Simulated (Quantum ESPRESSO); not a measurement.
## Band energies of Cs2TlAlH6

```
Cs2TlAlH6
1.0
    0.00000     4.45862     4.45862
    4.45862     0.00000     4.45862
    4.45862     4.45862     0.00000
H Al Cs Tl
6 1 2 1
Direct
  0.29834   0.70166   0.70166
  0.70166   0.29834   0.29834
  0.70166   0.29834   0.70166
  0.29834   0.70166   0.29834
  0.70166   0.70166   0.29834
  0.29834   0.29834   0.70166
  0.50000   0.50000   0.50000
  0.25000   0.25000   0.25000
  0.75000   0.75000   0.75000
  0.00000   0.00000   0.00000
```

LDA (pw.x of Quantum ESPRESSO, ONCV potentials, without SOC); path ΓXWKΓLUWLK,UX; energies in eV from the valence-band maximum.

```
k (1/Å)  point  band 16  band 17  band 18  band 19  band 20  band 21  band 22  band 23
-------  -----  -------  -------  -------  -------  -------  -------  -------  -------
0.00         Γ    -3.64    -3.64    -3.64    -1.33    -1.33     2.14     2.14     2.14
0.23              -3.47    -3.47    -2.93    -1.66    -1.24     2.04     2.04     2.11
0.47              -3.22    -3.13    -3.13    -1.05    -0.96     1.84     1.84     2.44
0.70         X    -3.84    -2.95    -2.95    -0.94     0.00     1.75     1.75     2.33
0.70         W    -3.39    -3.39    -2.66    -1.64    -0.11     1.86     1.86     2.77
0.95         K    -3.60    -2.98    -2.89    -1.49    -0.29     1.87     2.07     2.56
1.14              -3.35    -2.92    -2.75    -1.91    -0.83     1.83     1.96     3.38
1.33              -3.35    -3.23    -2.51    -1.81    -1.38     1.54     2.00     3.24
1.51              -3.54    -3.53    -3.11    -1.50    -1.37     1.74     2.08     2.49
1.70         Γ    -3.64    -3.64    -3.64    -1.33    -1.33     2.14     2.14     2.14
1.90              -3.51    -3.51    -3.05    -1.45    -1.45     1.54     2.40     2.40
2.11              -3.19    -3.19    -2.34    -1.75    -1.75     0.97     3.00     3.00
2.31         L    -2.96    -2.96    -2.13    -1.96    -1.96     0.84     3.39     3.39
2.53              -3.19    -2.92    -2.80    -1.83    -1.02     1.23     2.91     3.11
2.74         U    -3.60    -2.98    -2.89    -1.49    -0.29     1.87     2.07     2.56
2.74         W    -3.39    -3.39    -2.66    -1.64    -0.11     1.86     1.86     2.77
2.87              -3.33    -3.30    -2.70    -1.69    -0.34     1.70     2.14     2.86
2.99              -3.19    -3.07    -2.75    -1.81    -0.85     1.33     2.74     3.06
3.12              -3.03    -2.95    -2.55    -1.92    -1.45     0.98     3.23     3.28
3.24         L    -2.96    -2.96    -2.13    -1.96    -1.96     0.84     3.39     3.39
3.35              -3.02    -2.95    -2.49    -1.93    -1.53     0.95     3.27     3.31
3.46              -3.19    -2.92    -2.80    -1.83    -1.02     1.23     2.91     3.11
3.56              -3.42    -2.93    -2.89    -1.68    -0.57     1.59     2.40     2.86
3.67         K    -3.60    -2.98    -2.89    -1.49    -0.29     1.87     2.07     2.56
3.67         U    -3.60    -2.98    -2.89    -1.49    -0.29     1.87     2.07     2.56
3.92         X    -3.84    -2.95    -2.95    -0.94     0.00     1.75     1.75     2.33
```

The LDA gap is indirect, 0.84 eV, from X to L; the smallest direct gap is 1.75 eV.

Spin-orbit coupling is left out; with 6p states at a band edge it can lower the gap by many tenths of an eV, most of a small gap.

Geometry of the Materials Project entry, not relaxed at this level.

The structure is a Materials Project entry; no match was found in the copy of COD used, and its stability was not checked.
